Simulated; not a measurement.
# Convergence of Th

```
CELL_PARAMETERS angstrom
-2.05500 2.05500 2.05500
2.05500 -2.05500 2.05500
2.05500 2.05500 -2.05500
ATOMIC_POSITIONS crystal
Th 0.00000 0.00000 0.00000
```

The cell comes from COD entry 9008553, which wasn't checked; take it as a given geometry.

No spin–orbit coupling, which matters for the heavy atoms here.

Method: DFT, PBE, all-electron LAPW, scalar-relativistic.

Settings: a Γ-centred 14×14×14 k mesh, Fermi–Dirac smearing of 0.03 eV, basis error target 1 meV/atom, no spin polarisation. One setting is then changed at a time.

| filling | energy at zero smearing less the base's (meV/atom) | P (GPa) | cutoff chosen (eV) |
| --- | --- | --- | --- |
| Fermi–Dirac 0.03 eV (base) | 0.0 | -3.28 | 132 |
| tetrahedron | ? | – | 132 |
| cold 0.15 eV | -1.8 | -3.42 | 132 |
| Gaussian 0.05 eV | ? | -3.25 | 132 |
| Fermi–Dirac 0.28 eV | -2.8 | -1.87 | 132 |
| Methfessel–Paxton 0.2 eV | -1.1 | -3.39 | 132 |

Q: What belongs in the row "Gaussian 0.05 eV", column "energy at zero smearing less the base's (meV/atom)"?

A: 0.4.

Q: Fill in "energy at zero smearing less the base's (meV/atom)" for the row "tetrahedron".

A: -3.5.

Cost: 6 timed runs behind this took 6.5 to 9.6 s of wall time each (median 9.2 s), on one thread of Intel Xeon Platinum 8259CL (Skylake/Cascade Lake), where recorded. Launch command of the longest: `dft run input.yaml --threads 1 --pin off --max-ram 2048MiB --backend cpu --events-out ev --progress --plain --runs-dir out`. Some hosts were shared, and the program was a development build.
